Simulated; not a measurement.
Input file for the program:

Input:
```yaml
crystal:
  lattice:
    - [3.0211542256, 0.0, 0.0]
    - [-1.5105771128, 2.6163963082, 0.0]
    - [0.0, 0.0, 41.0]
  periodic: [true, true, false]
  atoms:
    - { symbol: H, position: [0.0, 0.0, 0.4120253874] }
    - { symbol: O, position: [0.0, 0.0, 0.4358823094] }
    - { symbol: Mo, position: [0.6666666667, 0.3333333333, 0.4714184559] }
    - { symbol: N, position: [0.0, 0.0, 0.5] }
    - { symbol: Mo, position: [0.3333333333, 0.6666666667, 0.5285815441] }
    - { symbol: O, position: [0.0, 0.0, 0.5641176906] }
    - { symbol: H, position: [0.0, 0.0, 0.5879746126] }
kpoints:
  mp_grid: { grid: [24, 24, 1] }
hamiltonian:
  xc: pbe
  pseudopotentials: { kind: paw }
scf:
  occupations: { method: fermi_dirac, width: 0.1 }
phonons:
  method: dfpt
  response_accuracy: low
  eigenvectors: true
  rigid_motions: translations
```

Output (shortened):

```
Pseudopotential: H, paw, valence charge 1
Pseudopotential: O, paw, valence charge 6
Pseudopotential: Mo, paw, valence charge 14
Pseudopotential: N, paw, valence charge 5
Functional definition: PBE
Crystal: 7 atoms, lattice volume = 324.086 Å³
Basis set: ecut = 420 eV, 6197 PW (Γ), exchange–correlation on 48×48×576 points (8 copies of the dense FFT grid, shifted against one another)
Bands: 31, of which v1, the nominal top of the filled ones, is band 24 counted from 1 (23 counted from 0)
Symmetry: 12 space group operations
k-points: 157 of 576 (irreducible under 2 space group operations, time reversal used)
SCF iter   1: F=—  HF=-11461.608051 eV  |F-HF|=—  |Δ(HF+E_count)|=         —  Δρ=5.04e-3  dr2=8.41e-2  ethr=1.77e-3  ⟨swp⟩=11.5  Hψ=34167  notcnv=0
preconditioner: auto → LDOS
SCF iter   2: F=—  HF=-11461.626322 eV  |F-HF|=—  |Δ(HF+E_count)|=   1.83e-2  Δρ=5.10e-3  dr2=1.16e-1  ethr=1.79e-4  ⟨swp⟩=3.3  Hψ=12810  notcnv=0
SCF iter   3: F=—  HF=-11461.606277 eV  |F-HF|=—  |Δ(HF+E_count)|=   2.00e-2  Δρ=7.57e-4  dr2=2.18e-3  ethr=1.79e-4  ⟨swp⟩=2.5  Hψ=8601  notcnv=0  defer=1
SCF iter   4: F=—  HF=-11461.606278 eV  |F-HF|=—  |Δ(HF+E_count)|=   1.77e-6  Δρ=1.56e-4  dr2=6.68e-4  ethr=4.63e-6  ⟨swp⟩=4.0  Hψ=11746  notcnv=0
SCF iter   5: F=—  HF=-11461.606318 eV  |F-HF|=—  |Δ(HF+E_count)|=   3.98e-5  Δρ=1.42e-4  dr2=1.34e-4  ethr=1.42e-6  ⟨swp⟩=2.9  Hψ=8099  notcnv=0
SCF iter   6: F=—  HF=-11461.606294 eV  |F-HF|=—  |Δ(HF+E_count)|=   2.37e-5  Δρ=3.21e-5  dr2=9.12e-6  ethr=2.85e-7  ⟨swp⟩=3.1  Hψ=9324  notcnv=0
SCF iter   7: F=—  HF=-11461.606293 eV  |F-HF|=—  |Δ(HF+E_count)|=   9.89e-7  Δρ=8.07e-6  dr2=4.24e-7  ethr=1.94e-8  ⟨swp⟩=3.1  Hψ=9760  notcnv=0
SCF iter   8: F=—  HF=-11461.606468 eV  |F-HF|=—  |Δ(HF+E_count)|=   1.74e-4  Δρ=4.31e-6  dr2=1.18e-7  ethr=9.02e-10  ⟨swp⟩=3.6  Hψ=11759  notcnv=0
SCF iter  12: F=-11461.606468 eV  HF=-11461.606468 eV  |F-HF|=2.09e-10  |Δ(HF+E_count)|=  1.04e-10  Δρ=1.19e-8  dr2=4.11e-13  ethr=1.00e-12  ⟨swp⟩=14.4  Hψ=35715  notcnv=0
SCF 1 converged in 12 iterations: F = -11461.606468 eV  dr2 = 4.11e-13
DFPT response loops at Γ: preconditioner auto → none (partly filled bands, converged f_vac=0.777); β = 0.50; Broyden in place of MSR1
SCF converged after 12 iterations
Free energy (F): -11461.606468 eV
Harris-Foulkes:  -11461.606468 eV  (|F-HF|=2.09e-10)
Internal energy: -11461.527022 eV  (E = F + TS)
E sigma→0 (E₀):  -11461.566745 eV
Entropy (-TS):   -0.079446 eV (-11.349 meV/atom)
Fermi energy:    -1.987176 eV
--- Per-component energies (eV) ---
  E_band       = -1043.200659
  E_kinetic    = 1393.367666
  E_local      = -208937.131107  (includes V_loc(G=0)·N_el)
  E_nonlocal   = 432.234169
  E_hartree    = 103596.000430
  E_xc         = -590.745543
  E_vxc        = -743.611262  (∫ρ·V_xc dr)
  E_paw        = -6847.572650  (= ΣΔE_a)
  E_vpaw       = -380.063719  (= ΣTr[D̂ρ^β])
  E_aug_tail   = 0.002672  (compensation charges beyond the density's cutoff)
  E_ewald      = 99492.317341
  E_smearing   = -0.079446  (= −TS)
  E_closure    = 0.000000  (closes the sum)
  Σ components = -11461.606468   (vs F -11461.606468, Δ=0.00e0)
  [band-id]    e_kinetic+e_local+e_nonlocal+2·e_hartree+e_vxc+e_vpaw+e_augmentation_tail = -1043.200720   (vs E_band -1043.200659, Δ=-6.14e-5)
--- Band table (eV; the first three rows and the last of 157) ---
  k-point 0: bands = ["-64.3801", "-64.2923", "-38.9032", "-38.3167", "-38.1590", "-38.1590", "-38.0948", "-38.0948", "-23.8479", "-23.7894", "-19.4499", "-12.6743", "-11.6603", "-9.2217", "-9.1358", "-9.1358", "-7.1659", "-7.1659", "-6.8072", "-6.8072", …
  k-point 1: bands = ["-64.3785", "-64.2914", "-38.8997", "-38.3193", "-38.1681", "-38.1629", "-38.1049", "-38.0958", "-23.8395", "-23.7832", "-19.4416", "-12.6524", "-11.6635", "-9.2174", "-9.1721", "-9.1249", "-7.1992", "-7.1646", "-6.8544", "-6.8276", …
  k-point 2: bands = ["-64.3739", "-64.2887", "-38.8895", "-38.3289", "-38.1931", "-38.1739", "-38.1341", "-38.0993", "-23.8152", "-23.7648", "-19.4178", "-12.5897", "-11.6720", "-9.2816", "-9.1963", "-9.0952", "-7.2965", "-7.1632", "-6.9853", "-6.8805", …
  k-point 156: bands = ["-64.2765", "-64.2473", "-38.7973", "-38.6835", "-38.5723", "-38.3860", "-38.3353", "-38.2694", "-23.4101", "-23.4100", "-19.0691", "-11.8538", "-11.6481", "-10.2851", "-9.9154", "-8.7393", "-8.6644", "-8.1214", "-7.5643", "-7.4038", …
--- Phonons (Γ-DFPT): 8 representative perturbations + reference, on 157 of 576 k-points (Σ response iterations 35) ---
  ASR residual: 6.867e-4 → 0.000e0 eV/Å²; symmetrization residual: 1.581e-4 eV/Å²
  ASR residual per site (eV/Å²): 2.59e-5 8.96e-5 6.87e-4 1.05e-4 6.87e-4 8.96e-5 2.59e-5
  Γ frequencies (cm⁻¹): 0.00 0.00 0.00 105.94 105.94 138.67 138.67 152.89 152.89 214.93 214.93 216.23 414.77 414.77 424.03 424.03 433.08 439.40 552.60 3498.37 3500.04
  non-analytic LO–TO correction: not included (Born effective charges unavailable; polar crystals: no LO–TO splitting at Γ)
```

Cost: roughly 30 core-minutes on shared cores.

Space group P-3m1 (M2XT2 MXene (hcp sites)-type). The layer was typed in or built on a layer type; whether it exists free-standing was not checked. Symmetry was held in the PBE relaxation; the Γ frequencies, none of them imaginary, show no small distortion within this cell that lowers the energy, but distortions that need a larger cell are not tested. The run is not spin-polarised. No Hubbard U is applied. With an odd number of electrons in the cell and no spin polarisation, the count alone makes it a metal. As this level gives no gap, phonon frequencies hold no LO–TO term and depend on the k-mesh and smearing (Fermi–Dirac, 0.1 eV here). Scalar-relativistic: spin–orbit coupling is off unless named, which matters more the heavier the elements.

Potentials: the later of the program's two PAW sets.

The program is a plane-wave DFT code.
